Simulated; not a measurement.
**CmCd (CsCl-type structure)**

Method: PBE with spin–orbit coupling; two-component spinors; PAW, 420 eV, Γ-centred 10×10×10 mesh, 0.05 eV Gaussian smearing. The datasets are the program's generated set soft_2.

```
Cm Cd
1.0
     3.79707    0.00000    0.00000
     0.00000    3.79707    0.00000
     0.00000    0.00000    3.79707
Cm Cd
1 1
Direct
  0.00000 0.00000 0.00000
  0.50000 0.50000 0.50000
```

The cell came from substitution into a structure type; no database entry of this phase was matched, which doesn't show that none exists.

Starting moments: Cm 7.0 μB on each such atom, all parallel. Spin axis [001] (Cartesian).

The run ends ferromagnetic, with site spin moments Cm 5.96 μB.

The pressure at this geometry is -0.7 GPa.

**Question.** Which orbitals carry the states at the Fermi level, and how many states are there?

**Answer.** Within 0.1 eV of it: Cm 6d 67 %, Cm 5f 27 % (shares among the projected shells; no valence p shell of Cm is among them). The density of states at the Fermi level is about 2.7 states/eV per cell, averaged over 0.3 eV.

Density of states (tetrahedra, averaged over 0.3 eV; states/eV per cell of 2 atoms; energy in eV from the Fermi level; projections on Löwdin-orthogonalised atomic orbitals, summed over sites):

| E | total | Cm 5f j=7/2 | Cm 6d | Cm 5f j=5/2 | Cd 5s | Cm 7s |
| --- | --- | --- | --- | --- | --- | --- |
| -6.70 | 0.1 | 0.0 | 0.0 | 0.0 | 0.0 | 0.0 |
| -6.40 | 0.1 | 0.0 | 0.0 | 0.0 | 0.1 | 0.1 |
| -6.10 | 0.2 | 0.0 | 0.0 | 0.0 | 0.1 | 0.1 |
| -5.80 | 0.2 | 0.0 | 0.0 | 0.0 | 0.1 | 0.1 |
| -5.50 | 0.3 | 0.0 | 0.0 | 0.0 | 0.1 | 0.1 |
| -5.20 | 0.3 | 0.0 | 0.0 | 0.0 | 0.1 | 0.1 |
| -4.90 | 0.4 | 0.0 | 0.1 | 0.0 | 0.2 | 0.1 |
| -4.60 | 0.5 | 0.0 | 0.1 | 0.0 | 0.2 | 0.1 |
| -4.30 | 0.7 | 0.0 | 0.2 | 0.0 | 0.3 | 0.2 |
| -4.00 | 1.2 | 0.0 | 0.4 | 0.1 | 0.5 | 0.2 |
| -3.70 | 1.5 | 0.1 | 0.4 | 0.4 | 0.4 | 0.1 |
| -3.40 | 7.4 | 0.9 | 0.5 | 5.4 | 0.5 | 0.1 |
| -3.10 | 6.5 | 1.9 | 0.3 | 3.9 | 0.2 | 0.1 |
| -2.80 | 4.0 | 1.9 | 0.2 | 1.8 | 0.1 | 0.1 |
| -2.50 | 3.9 | 2.5 | 0.2 | 0.9 | 0.1 | 0.1 |
| -2.20 | 3.2 | 2.7 | 0.2 | 0.1 | 0.1 | 0.1 |
| -1.90 | 0.7 | 0.2 | 0.2 | 0.0 | 0.1 | 0.1 |
| -1.60 | 1.0 | 0.1 | 0.5 | 0.0 | 0.1 | 0.2 |
| -1.30 | 1.5 | 0.1 | 0.9 | 0.0 | 0.1 | 0.3 |
| -1.00 | 1.6 | 0.1 | 1.0 | 0.0 | 0.1 | 0.3 |
| -0.70 | 1.3 | 0.1 | 0.8 | 0.0 | 0.0 | 0.2 |
| -0.40 | 1.4 | 0.1 | 1.1 | 0.1 | 0.0 | 0.1 |
| -0.10 | 2.4 | 0.2 | 1.5 | 0.2 | 0.0 | 0.0 |
| 0.20 | 2.5 | 0.6 | 0.7 | 0.8 | 0.1 | 0.0 |
| 0.50 | 6.1 | 2.3 | 0.6 | 2.9 | 0.0 | 0.1 |
| 0.80 | 7.3 | 3.8 | 1.3 | 1.8 | 0.0 | 0.1 |
| 1.10 | 6.6 | 3.6 | 1.7 | 0.8 | 0.1 | 0.1 |
| 1.40 | 5.5 | 3.6 | 1.2 | 0.3 | 0.0 | 0.1 |
| 1.70 | 2.3 | 0.9 | 1.0 | 0.0 | 0.1 | 0.1 |
| 2.00 | 1.8 | 0.2 | 1.2 | 0.0 | 0.0 | 0.1 |
| 2.30 | 1.7 | 0.2 | 1.1 | 0.0 | 0.1 | 0.1 |
| 2.60 | 2.1 | 0.2 | 1.4 | 0.0 | 0.1 | 0.1 |
| 2.90 | 2.3 | 0.1 | 1.5 | 0.0 | 0.1 | 0.1 |
| 3.20 | 1.8 | 0.1 | 1.2 | 0.0 | 0.1 | 0.1 |

Of the 7.15 f electrons on Cm, 3.90 have j = 5/2 and 3.25 have j = 7/2, a share of 55 % in j = 5/2. Without spin–orbit coupling the share would be 6/14 = 43 %, in the jj limit 84 %, so the shell stands 29 % of the way to jj coupling; exchange, which aligns spins across both levels, holds it back.

Without a U the 5f levels of Cm lie too near the Fermi level, so their share of the states there, and what hangs on it, is overstated. Site moments are of spin, integrated over Gaussian weights of 0.5 Å, which gives about a tenth less on f atoms than spheres do. The moments were started parallel, and the real magnetic order may be another.

A lower state of the open shells can't be excluded.

On the Cm 5f shell the spin moment is 6.48 μB and the orbital moment 0.29 μB, parallel to it, 6.77 μB net (projected on atomic orbitals, along the moments' axis).

Timing: of two timed runs behind this (inputs of 2 atoms), the shorter took 81 s of wall time and the longer 4.6 min, on 2 threads (processor not recorded). For example: PBE single point with spin-orbit coupling, 4.6 min. The program was a development build.
